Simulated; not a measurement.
MnI$_{2}$ (CdI2 type, P-3m1) under volume change, the unnamed program at the r²SCAN+D4 level (PAW), shape and atoms relaxed at each volume.

```tsv
V (Å³/atom)	E − E(relaxed) (meV/atom)	P (GPa)	gap on the k-mesh (eV)
31.024	___	___	___
32.046	7.3	1.27	1.89
33.069	1.6	0.54	1.98
34.092	0.0	0.00	2.05
35.115	___	___	___
36.137	4.4	-0.62	2.15
37.160	8.7	-0.75	2.18
```

**Question.** Complete the blanks.

**Answer.** 
- 31.024, E − E(relaxed) (meV/atom): 18.3
- 31.024, P (GPa): 2.21
- 31.024, gap on the k-mesh (eV): 1.78
- 35.115, E − E(relaxed) (meV/atom): 1.3
- 35.115, P (GPa): -0.41
- 35.115, gap on the k-mesh (eV): 2.11

**Question.** What does a third-order Birch–Murnaghan fit give for V₀, B₀ and B′?

**Answer.** V₀ = 34.09 Å³/atom, B₀ = 14.7 GPa, B′ = 10.7.

**Question.** How does the gap respond to pressure near equilibrium?

**Answer.** dE_g/d ln V ≈ 2.1 eV, so dE_g/dP = −(dE_g/d ln V)/B₀ ≈ -150 meV/GPa (for the gap sampled on this mesh).

The first step of the workflow began from a Materials Project structure, measured or hypothetical; the Crystallography Open Database files this formula in space group No. 164, but the cells were not matched. Its standing as an ambient phase is unchecked. The cell was relaxed with r²SCAN+D4 under the symmetry of its start; its stability against distortions is not shown here. The final state is ferromagnetic, chosen from 5 collinear starts compared on coarse meshes (ties went to the first, and starts can fall back to one state), not a proven ground state. Other orbital occupations within this spin state were not tried. No Hubbard U is applied. Scalar-relativistic: spin–orbit coupling is off unless named, which matters more the heavier the elements.

Potentials: the later of the program's two PAW sets.
